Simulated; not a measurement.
Input and command of a plane-wave DFT calculation:

```yaml
crystal:
  lattice:
    - [5.3801551474, 0.0, 0.0]
    - [0.0, 5.3801551474, 0.0]
    - [0.0, 0.0, 3.6288725214]
  atoms:
    - { symbol: Hf, position: [0.5, 0.5, 0.5] }
    - { symbol: Hf, position: [0.0, 0.0, 0.0] }
    - { symbol: F, position: [0.6947681323, 0.6947681323, 0.0] }
    - { symbol: F, position: [0.8052318677, 0.1947681323, 0.5] }
    - { symbol: F, position: [0.3052318677, 0.3052318677, 0.0] }
    - { symbol: F, position: [0.1947681323, 0.8052318677, 0.5] }
basis:
  ecutwfc: 420
kpoints:
  mp_grid: { grid: [4, 4, 6] }
hamiltonian:
  xc: pbe
scf:
  occupations: { method: gaussian, width: 0.1 }
output:
  forces: true
  stress: true
  eigenvalues: true
```

```bash
dft run input.yaml --threads 1 --pin off --max-ram 2560MiB --backend cpu --events-out ev --progress --plain --runs-dir out
```

Processor: Intel(R) Xeon(R) Platinum 8259CL CPU @ 2.50GHz (Skylake/Cascade Lake), 1 thread, on a host shared with other jobs.

Estimate time, memory and problem size.

About 9.7 s on 1 thread of Intel(R) Xeon(R) Platinum 8259CL CPU @ 2.50GHz (Skylake/Cascade Lake), with other jobs on the host, peak memory 0.46 GiB. It solves 48 bands at 24 k points (the mesh reduced by the symmetry that the task leaves, which can be less than the crystal's) with about 2029 plane waves, in 8 SCF iterations.
